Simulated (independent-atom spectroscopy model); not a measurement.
Model calculation of the specular X-ray reflectivity by Parratt recursion with Névot-Croce roughness and Henke factors; no beam divergence or background; θ is the grazing angle of incidence, not 2θ. Photon energy 8047.8 eV (λ = 1.5406 Å).

Question: A film of NbN lies on SrTiO₃ (density 5.12 g/cm³, roughness 0.6 nm). What thickness, density and surface roughness give this curve?

(θ (°), log₁₀ R): (0.100, -0.01), (0.150, -0.02), (0.200, -0.03), (0.250, -0.04), (0.300, -0.07), (0.350, -0.25), (0.400, -0.50), (0.450, -0.86), (0.500, -1.34), (0.550, -1.90), (0.600, -2.25), (0.650, -2.22), (0.700, -2.18), (0.750, -2.23), (0.800, -2.38), (0.850, -2.62), (0.900, -2.95), (0.950, -3.32), (1.000, -3.50), (1.050, -3.43), (1.100, -3.35), (1.150, -3.35), (1.200, -3.43), (1.250, -3.60), (1.300, -3.86), (1.350, -4.20), (1.400, -4.51), (1.450, -4.55), (1.500, -4.43), (1.550, -4.35), (1.600, -4.37), (1.650, -4.47), (1.700, -4.66), (1.750, -4.94), (1.800, -5.31), (1.850, -5.61), (1.900, -5.58), (1.950, -5.43), (2.000, -5.36), (2.050, -5.39), (2.100, -5.50), (2.150, -5.71), (2.200, -6.02), (2.250, -6.43), (2.300, -6.75), (2.350, -6.67), (2.400, -6.50), (2.450, -6.43), (2.500, -6.46), (2.550, -6.59)

Answer: The curve was made with thickness 9.74 nm, density 7.51 g/cm³ and roughness 0.65 nm. In a fit the fringe spacing fixes the thickness, the fringe contrast, and the critical angle where the film's is the higher one, the density, and the decay at high angle the roughness. Three successive clear minima on this grid, from 1.45° to 2.3°, give λ/(2Δsin θ) ≈ 10 nm without a refraction correction.
